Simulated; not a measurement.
# GdS₂, relaxed from a CdCl2-type start to space group Fm-3m (read at 0.02 Å)

Computed with an electronic-structure code (plane waves, PAW, 420 eV cutoff): PBE, scalar-relativistic, collinear spin, Γ-centred 10×10×10 mesh, 0.05 eV Gaussian smearing; PAW files: the program's generated set soft_2.

```xyz
3
Lattice="2.3279 1.3440 3.8023 -2.3279 1.3440 3.8023 0.0000 -2.6880 3.8023" Properties=species:S:1:pos:R:3 pbc="T T T"
Gd    0.0000    0.0000    0.0000
S     0.0000    0.0000    2.8513
S     0.0000    0.0000    8.5557
```

The start was a prototype's sites filled with these elements, not a measured cell.

Magnetic state: ferromagnetic, site spin moments Gd 6.86; S -0.22 μB.

Cell and atoms are those of this level's equilibrium.

Path: Γ–T–H2 | H0–L–Γ–S0 | S2–F–Γ, with Γ = (0.000, 0.000, 0.000), T = (0.500, 0.500, 0.500), H2 = (0.750, 0.250, 0.500), H0 = (0.500, -0.250, 0.250), L = (0.500, 0.000, 0.000), S0 = (0.375, -0.375, 0.000), S2 = (0.625, 0.000, 0.375), F = (0.500, 0.000, 0.500) in reciprocal vectors of the calculation's cell.

Q: Is it a metal or an insulator, and if it has a gap, where are the band edges on this path?

A: A metal: bands cross the Fermi level.

Levels between -3 and 5 eV from the Fermi level at the path's named points:
```tsv
point	spin	below E_F (eV)	above E_F (eV)
Γ	up		0.44 0.44 0.44 2.82 2.82
Γ	down	-0.09 -0.09 -0.09	1.84 1.84 1.84 1.88 2.09 2.09 2.09 3.38 3.38
T	up	-2.44 -2.44 -1.84 -1.28 -0.94 -0.94	3.50 3.50
T	down	-2.49 -2.49 -1.90 -1.68 -1.26 -1.26	1.69 1.77 1.77 1.84 1.96 1.96 1.97 4.18 4.18
H2 and H0	up	-1.43 -1.43 -0.18	1.00 3.83 3.91
H2 and H0	down	-1.59 -1.59 -0.21	0.20 1.73 1.77 1.77 1.85 1.85 1.85 2.25 4.45 4.55
L	up	-2.45 -2.45 -1.84 -1.28 -0.94 -0.94	3.50 3.50
L	down	-2.49 -2.49 -1.90 -1.68 -1.26 -1.26	1.69 1.77 1.77 1.84 1.96 1.96 1.97 4.18 4.18
S0 and S2	up	-2.58 -2.15 -0.89 -0.27	0.86 3.33 4.24
S0 and S2	down	-2.74 -2.36 -0.99 -0.39	0.17 1.73 1.76 1.80 1.80 1.84 1.89 2.22 3.85
F	up	-2.31 -2.31 -0.29 -0.29	1.21 2.66 4.29 4.95
F	down	-2.55 -2.55 -0.34 -0.34	0.34 1.72 1.75 1.75 1.80 1.90 1.90 2.33 3.09
```

Cost: 55 s on 2 threads of Arm Neoverse V1 (shared host), peak memory 1 GiB.

Without a U the 4f levels of Gd lie too near the Fermi level, so their share of the states there, and what hangs on it, is overstated. These numbers lack spin–orbit coupling. The run wasn't fully tested for a lower electronic state. Site moments are of spin, integrated over atomic spheres. The moments were started parallel, and the real magnetic order may be another.
